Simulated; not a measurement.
SiSn2Ge3 and its competing phases

All numbers below come from an electronic-structure code, DFT PBE, scalar-relativistic, plane waves, PAW. All cells share a 420 eV cutoff and Γ-centred k meshes spaced at most about 0.3 Å⁻¹ (about 0.25 or finer for metals, 2π included). No spin polarisation.

The zero of energy is the elements' standard structures at the same level; no fitted shifts are applied. The references include grey tin.

All energies are static (0 K, no zero-point motion).

The competitors are the elements and 11 reference phases of this chemical system (from databases or known types, among them Si2SnGe, Si3Sn, Si7Ge, Si7Sn, SiGe, SiGe2, SiSnGe2, Sn2Ge), relaxed at the same level; other known phases may be missing.

The candidate was reached from: YbB2Ru3 type (P6/mmm).

```
Si Sn Ge
1.0
     5.46304    0.00000    0.00000
    -2.73152    4.73113    0.00000
     0.00000    0.00000    5.54558
Si Sn Ge
1 2 3
Direct
  0.00000 0.00000 0.00000
  0.66667 0.33333 0.00000
  0.33333 0.66667 0.00000
  0.00000 0.50000 0.50000
  0.50000 0.00000 0.50000
  0.50000 0.50000 0.50000
```

Task: Where does it stand against these competitors?

Result: Not stable. Its formation energy is 0.510 eV/atom. The lowest competing mixture at this composition is this:

```tsv
phase	space group	source	share of atoms	ΔE_f (eV/atom)
Si	-	element	0.1667	-0.0007
Sn	-	element	0.3333	0.000
Ge	-	element	0.5000	-0.0032
```

The lowest database cells of Si (-0.0007) and Ge (-0.0032) lie slightly below the reference, hence the non-zero entries.

The mixture lies at -0.002 eV/atom, and the candidate lies 0.51 eV/atom above it. The candidate matches no cell in the subsets of the Crystallography Open Database and the Materials Project at hand. A phase this far over the hull is unlikely to be made.
